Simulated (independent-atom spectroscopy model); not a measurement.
# X-ray reflectivity of Ir / InSb / Si₃N₄ / GaN

Model calculation of the specular X-ray reflectivity by Parratt recursion with Névot-Croce roughness and Henke factors; no beam divergence or background; θ is the grazing angle of incidence, not 2θ. Photon energy 17479.3 eV; layers from the top.

```
layer  density (g/cm³)  thickness (nm)  roughness of its top (nm)
   Ir            21.22            16.1                       0.87
 InSb             5.61            10.8                        0.9
Si₃N₄             2.78            2.77                       0.34
  GaN             6.15       substrate                       0.13
```

(θ (°), log₁₀ R): (0.070, -0.03), (0.090, -0.04), (0.110, -0.05), (0.130, -0.06), (0.150, -0.07), (0.170, -0.08), (0.190, -0.10), (0.210, -0.12), (0.230, -0.16), (0.250, -0.22), (0.270, -0.37), (0.290, -0.80), (0.310, -1.08), (0.330, -1.14), (0.350, -1.39), (0.370, -2.11), (0.390, -1.94), (0.410, -1.68), (0.430, -2.01), (0.450, -2.69), (0.470, -2.72), (0.490, -2.86), (0.510, -2.61), (0.530, -2.52), (0.550, -2.98), (0.570, -4.48), (0.590, -3.32), (0.610, -3.32), (0.630, -3.55), (0.650, -3.53), (0.670, -3.86), (0.690, -5.58), (0.710, -4.10), (0.730, -4.02), (0.750, -4.43), (0.770, -4.45), (0.790, -4.60), (0.810, -6.34), (0.830, -4.69), (0.850, -4.51), (0.870, -5.18), (0.890, -5.51), (0.910, -4.83), (0.930, -5.05), (0.950, -5.17), (0.970, -4.79), (0.990, -4.82), (1.010, -5.14), (1.030, -5.09), (1.050, -4.99), (1.070, -5.14), (1.090, -5.17), (1.110, -5.07), (1.130, -5.13), (1.150, -5.25), (1.170, -5.27), (1.190, -5.30), (1.210, -5.41), (1.230, -5.47), (1.250, -5.48)

The reflectivity stays below one half from 0.27° on. Away from its ends the grid shows 10 minima deeper than 0.02 in log₁₀ R, and log₁₀ R is -5.5 at 1.25°. Above the critical angle this step would barely resolve the fastest fringes.
